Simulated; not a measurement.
# ScCd: two-dimensional strain map

Computed with DFT LDA, scalar-relativistic, plane waves, PAW. Cutoff 420 eV, Γ-centred 14×14×14 k-points, Gaussian smearing of 0.15 eV. No spin polarisation. Energies are free energies at this smearing, counted from the undisturbed cell; pressure is positive in compression.

The undisturbed cell (as given, not relaxed at this level; it stands at -5.4 GPa, and it needn't be the usual structure):

```yaml
crystal:
  lattice:
    - [3.52626, 0.00000, 0.00000]
    - [0.00000, 3.52626, 0.00000]
    - [0.00000, 0.00000, 3.52626]
  atoms:
    - { symbol: Sc, position: [0.50000, 0.50000, 0.50000] }
    - { symbol: Cd, position: [0.00000, 0.00000, 0.00000] }
```

The cell is strained by p along both x and y and by q along z, fractional coordinates fixed. Points are written (p, q).

Energy above the undisturbed cell in meV/atom (a dash: not computed):

```
 p \ q  -0.030  0.000  0.030
-0.030   -27.7  -26.7  -14.8
 0.000   -17.1    0.0   26.5
 0.030    29.3   59.2      –
```

Pressure in GPa:

```
 p \ q  -0.030  0.000  0.030
-0.030     1.3   -1.2   -3.4
 0.000    -3.5   -5.4   -7.0
 0.030    -6.9   -8.4      –
```

Run times: 8 of the runs behind this (LDA single point; inputs of 2 atoms) needed 3.8 to 12 s of wall time each (median 11 s), on one thread (processor not recorded). Launch command: `dft run input.yaml --threads 1 --pin off --max-ram 1228MiB --backend cpu --events-out ev --progress --plain --runs-dir out`. The program was a development build.
